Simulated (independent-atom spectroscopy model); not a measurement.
Simulated: angle-resolved photoelectron peak ratio of a uniform film on a substrate, with effective attenuation lengths from TPP-2M inelastic mean free paths (nominal band gaps) corrected for elastic scattering by the single-scattering albedo, Dirac-Hartree-Slater cross sections, magic-angle geometry in the dipole approximation. Angles are from the surface normal. Film ZnSe (5.03 g/cm³) on MgO (3.58 g/cm³), photon energy 9251.7 eV, peaks Se 2s (film) and Mg 1s (substrate).

Attenuation lengths: 9.61 nm for the film peak in the film, 10.0 nm for the substrate peak in the film and 12.8 nm in the substrate.

Question: The model is R = R∞·[1 − exp(−d/(L_f cos θ))]/exp(−d/(L_s cos θ)), with L_f and L_s the lengths of the film and substrate peaks in the film, and R∞ = 0.8667 the ratio of the two bulk signals. How thick is the film?

```csv
emission angle (°),film/substrate ratio
0,0.766
10,0.782
20,0.833
30,0.931
40,1.11
45,1.25
50,1.44
55,1.72
```

Answer: d = 6.2 nm. At normal emission 1 − exp(−d/L_f) = 0.475 and exp(−d/L_s) = 0.538, which gives R ≈ 0.766.
